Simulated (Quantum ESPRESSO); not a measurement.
# Cd(HO)2 (P-3m1) under strain

```
CdH2O2
1.0
    3.51553     0.00000     0.00000
   -1.75776     3.04454     0.00000
    0.00000     0.00000     4.64298
Cd H O
1 2 2
Direct
  0.00000   0.00000   0.00000
  0.66667   0.33333   0.55096
  0.33333   0.66667   0.44904
  0.66667   0.33333   0.75937
  0.33333   0.66667   0.24063
```
Geometry: a computed entry of the Materials Project; it was not checked against measured cells. It is Cd(HO)2 in P-3m1; whether this form has been observed was not checked. Stability against distortions was not tested. Forces on the atoms reach 0.29 eV/Å at this level.

Isotropic strain: all lattice vectors are scaled together, so the volume changes by about three times as much; fractional positions kept.

Method: field gradients by a PBE PAW density (pw.x of a modified build of Quantum ESPRESSO, JTH datasets) with the all-electron reconstruction of Petrilli and co-workers, 30 Ha, k-mesh 7×7×5 through Γ. Values are those of the named site's first atom. Cores are frozen. Against all-electron runs on small test molecules, this scheme's |Vzz| missed by −3 to +1 % on H, −2 to +6 % on O. Cd had no test against all-electron runs. Static lattice: thermal averaging is not included.

Unchanged cell: Vzz Cd (a.u.) = 0.405, Vzz H (a.u.) = 0.445, Vzz O (a.u.) = 1.119.

How do these values move along the path (lattice scale factor: 0.98, 1.02)?


```tsv
lattice scale factor	Vzz Cd (a.u.)	Vzz H (a.u.)	Vzz O (a.u.)
0.98	0.460	0.507	1.089
1	0.405	0.445	1.119
1.02	0.358	0.390	1.149
```
